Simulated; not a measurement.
A decomposition energy, worked out: RbTl2N

Method: DFT PBE, scalar-relativistic, plane waves, PAW. All cells share a 420 eV cutoff and Γ-centred k meshes spaced about 0.3 Å⁻¹ or finer (0.25 for metals, 2π included). No spin polarisation.

Formation energies are uncorrected and refer to the elements' standard structures at the same level (N₂ as a molecule).

All energies are static (0 K, no zero-point motion). Spin–orbit coupling, which can matter for Tl, is left out.

A trial structure of RbTl2N (reached from: K2PAu type (Cmcm); relaxed: space group Cmcm (No. 63), a = 10.044 Å, b = 10.175 Å, c = 6.570 Å) has a formation energy of 0.342 eV/atom. At its composition the lowest mixture among the elements and 2 reference phases computed alike (others may be missing) consists of these:

```
         phase             source  ΔE_f (eV/atom)
    Tl (solid)            element          -0.001
      N2 (gas)            element           0.000
Rb5Tl9 (P-62m)  Materials Project          -0.118
```

The lowest database cell of Tl (-0.001) lies slightly below the reference, hence the non-zero entry.

Question: Write the balanced decomposition and find its energy per atom, per formula unit and per mole of formula units.

Answer: Balancing Rb, Tl and N gives 10 RbTl2N → 2 Tl + 5 N2 + 2 Rb5Tl9. The left side holds 40 atoms, and the products take 2/40 (Tl), 10/40 (N2) and 28/40 (Rb5Tl9) of them. The mixture therefore lies at 2/40 × (-0.001) + 10/40 × (0.000) + 28/40 × (-0.118) = -0.083 eV/atom. The reaction energy is -0.083 − (0.342) = -0.425 eV/atom. Times 4 atoms that is -1.700 eV per RbTl2N, and times 96.485 it is -164 kJ per mole of RbTl2N. Decomposition is downhill, so the trial structure is unstable against this mixture. Entropy of the gas would favour the products further at finite temperature.
